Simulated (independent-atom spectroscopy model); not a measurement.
## X-ray reflectivity of Ir / Si

Simulated: specular X-ray reflectivity by Parratt recursion with Névot-Croce roughness and Henke factors; no beam divergence or background; θ is the grazing angle of incidence, not 2θ. Photon energy 8047.8 eV; layers from the top.

```
layer  density (g/cm³)  thickness (nm)  roughness of its top (nm)
   Ir            20.38            54.7                        0.3
   Si             2.33       substrate                       0.57
```

```
θ (°)  log₁₀ R
 0.07    -0.01
 0.09    -0.01
 0.11    -0.02
 0.13    -0.02
 0.15    -0.02
 0.17    -0.03
 0.19    -0.03
 0.21    -0.03
 0.23    -0.04
 0.25    -0.04
 0.27    -0.04
 0.29    -0.05
 0.31    -0.05
 0.33    -0.06
 0.35    -0.06
 0.37    -0.07
 0.39    -0.08
 0.41    -0.08
 0.43    -0.09
 0.45    -0.11
 0.47    -0.12
 0.49    -0.14
 0.51    -0.16
 0.53    -0.20
 0.55    -0.26
 0.57    -0.37
 0.59    -0.53
 0.61    -0.69
 0.63    -0.81
 0.65    -0.95
 0.67    -1.02
 0.69    -1.16
 0.71    -1.21
 0.73    -1.28
 0.75    -1.44
 0.77    -1.39
 0.79    -1.54
 0.81    -1.63
 0.83    -1.55
 0.85    -1.74
```

The reflectivity stays below one half from 0.57° on. Away from its ends the grid shows 2 minima deeper than 0.02 in log₁₀ R, and log₁₀ R is -1.7 at 0.85°.
